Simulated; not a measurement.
A comparison from first-principles data. At an interface, oxygen moves towards the element that binds it most strongly. Formation energy per oxygen atom ranks the binary oxides, and the reference for it cancels in every difference.

The reference row is α-quartz SiO2. Reaction per O atom: the row's oxide plus the reference's other element gives the reference oxide plus the row's element.

Methods, by column: ΔH_f: r²SCAN, 0 K, against the elements in the same set-up, no fitted corrections; the partner's electronegativity: pymatgen's element table.

Runs started from generated or typed cells of the structure named: monoclinic ZrO2; TiO2. No claim is made that these are known or stable phases: HfO2 (rutile); Ta2O5 (Pmmn, oP14). Over 15 meV/atom above the lowest phase of their formula at hand: HfO2 (rutile) (41 meV/atom, r²SCAN). Known as high-temperature phases, here as static cells: SiO2 (P6₄22, hP9). Spin–orbit coupling is left out unless named. ΔH_f counts from the lowest computed solid of each element, oxygen or nitrogen as a molecular crystal: Hf (P6_3/mmc), O (C2/m, antiferromagnetic), Si (Fd-3m), Ta (Im-3m), Ti (P6/mmm), Zr (P6_3/mmc).

The figures follow from the printed values by these rules: energy per O = ΔH_f × atoms per O; reaction energy = reference − row (positive: the row is not reduced).

| crystal | ΔH_f (eV/atom) | atoms per O | electronegativity of the partner (Pauling) | energy per O (eV) | reaction energy (eV) |
|---|---|---|---|---|---|
| α-quartz SiO2, reference | −2.994 | 1.500 | 1.90 | −4.491 | 0.00 |
| monoclinic ZrO2 | −3.719 | 1.500 | 1.33 | −8.090 | 3.60 |
| TiO2 (Pbca) | −3.294 | 1.500 | 1.54 | −4.941 | 0.45 |
| HfO2 (rutile) | −3.734 | 1.500 | 1.30 | −5.601 | 1.11 |
| Ta2O5 (Pmmn, oP14) | −3.047 | 1.400 | 1.50 | −4.266 | −0.23 |
| SiO2 (P6₄22, hP9) | −2.984 | 1.500 | 1.90 | −4.476 | −0.02 |

A slip was made in one value of «energy per O (eV)» and carried on. Locate it and redo the row.

The row of monoclinic ZrO2 shows −8.090. From its own inputs, energy per O: −3.719 × 1.500 = −5.579 eV. Carried on: reaction energy: (−4.491) − (−5.579) = 1.09 eV. The other rows agree with the rules.

With the correction: Ranking by reaction energy, most stable first: HfO2 (rutile) (1.11 ± 0.065) ≈ monoclinic ZrO2 (1.09 ± 0.065), TiO2 (0.45 ± 0.065), α-quartz SiO2 (0.00 ± 0.065) ≈ SiO2 (P6₄22, hP9) (−0.02 ± 0.065), Ta2O5 (Pmmn, oP14) (−0.23 ± 0.061). The ± follows from allowances picked for this note (ΔH_f 0.04 eV/atom, 0.025 eV on the figure itself), carried to first order and added in quadrature, each row's own inputs moving alone; ≈ joins neighbours closer than their two ± added in quadrature. On this figure 3 of 5 candidates do clearly better than the reference.

Lower oxides of the row's element, ternary and intermetallic products and entropy are ignored and can undo a positive result. Uncorrected formation energies carry the functional's error for the molecule, which cancels in the reaction energy. Phases over 50 meV/atom above the lowest one at hand were not drawn (by r²SCAN where it compared them, else by the largest value; a layered or molecular lowest phase counts only with a dispersion term); other phases could lie lower still. Rows were sampled with a lean to familiar crystals, related or not, whatever their agreement with measurement; tables with many equal figures were not kept. Limits of the draw: ΔH_f under −0.1 eV/atom; for ΔH_f, runs without a dispersion term, no Mn, and elements whose lowest cell is their usual one, save titanium, counted here from its ω phase (P6/mmm) and not from the usual hcp metal. As a rule kept out of such tables: 4f compounds, open-shell compounds run without a Hubbard term, cells found unstable in the tests at hand, cells close to a higher symmetry, and runs set to a pressure or over 12 % in volume from the crystal's fullest run.
